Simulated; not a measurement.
## TlCrSe$_{2}$: which magnetic state is lowest?

Method: DFT PBE, scalar-relativistic, plane waves, PAW.

```xyz
4
Lattice="1.7945 1.0360 9.2234 -1.7945 1.0360 9.2234 0.0000 -2.0721 9.2234" Properties=species:S:1:pos:R:3 pbc="T T T"
Cr    0.0000    0.0000    0.0000
Tl    0.0000    0.0000   13.8351
Se    0.0000    0.0000   10.6429
Se    0.0000    0.0000   17.0274
```

```
plane-wave cutoff                               : 420 eV
Γ-centred k-mesh                                : 12×12×12
occupation rule                                 : Gaussian smearing, 0.1 eV
list of starting moments (μB, in atom order)    : 3 0 0 0
check for lower electronic states after the SCF : off
```

The large starts are 4.5 0 0 0 μB. The small starts are 0.5 0 0 0 μB. Site moments are spin moments in atom-centred spheres that scale with the neighbour distance. The states are those that the runs reached from these starts; a lower one can exist. No antiferromagnetic start is among these.

Starts tried: no spin; ferromagnetic; large parallel starting moments; small parallel starting moments. Which state comes out lowest, and what are the moments?

The lowest state is ferromagnetic, reached from every spin-polarised start, with site moments (μB) Cr +2.63, Se -0.14 (×2).

```
                          start ends energy above lowest (meV/atom) site moments (μB) gap on mesh (eV) P (GPa)
                        no spin non-magnetic                             235           none over 0.05             metal     -4.1
                  ferromagnetic ferromagnetic                            0.00  Cr +2.63, Se -0.14 (×2) metal     -0.2
large parallel starting moments ferromagnetic                            0.00  Cr +2.63, Se -0.14 (×2) metal     -0.2
small parallel starting moments ferromagnetic                            0.00  Cr +2.63, Se -0.14 (×2) metal     -0.2
```

Cost: 4 runs of about 6.7 core-minutes in all, on Arm Neoverse V2 (shared hosts).